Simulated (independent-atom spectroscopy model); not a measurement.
X-ray reflectivity of HfN / MoS₂ / W / Al₂O₃

Calculated: specular X-ray reflectivity by Parratt recursion with Névot-Croce roughness and Henke factors; no beam divergence or background; θ is the grazing angle of incidence, not 2θ. Photon energy 6930.3 eV; layers from the top.

```
layer  density (g/cm³)  thickness (nm)  roughness of its top (nm)
  HfN            12.09            6.64                       0.61
 MoS₂             4.69            6.23                       0.49
    W            17.16            7.99                       0.68
Al₂O₃             3.95       substrate                       0.43
```

(θ (°), log₁₀ R): (0.100, -0.02), (0.150, -0.03), (0.200, -0.04), (0.250, -0.05), (0.300, -0.06), (0.350, -0.08), (0.400, -0.12), (0.450, -0.25), (0.500, -1.75), (0.550, -0.30), (0.600, -0.28), (0.650, -0.46), (0.700, -1.01), (0.750, -3.05), (0.800, -1.75), (0.850, -1.96), (0.900, -2.68), (0.950, -2.14), (1.000, -2.06), (1.050, -2.54), (1.100, -2.85), (1.150, -2.14), (1.200, -1.94), (1.250, -2.04), (1.300, -2.43), (1.350, -3.14), (1.400, -3.19), (1.450, -3.03), (1.500, -3.32), (1.550, -3.90), (1.600, -3.38), (1.650, -3.11), (1.700, -3.20), (1.750, -3.69), (1.800, -4.12), (1.850, -3.56), (1.900, -3.38), (1.950, -3.54), (2.000, -4.09), (2.050, -4.54)

The reflectivity stays below one half from 0.65° on. Away from its ends the grid shows 7 minima deeper than 0.02 in log₁₀ R, and log₁₀ R is -4.5 at 2.05°.
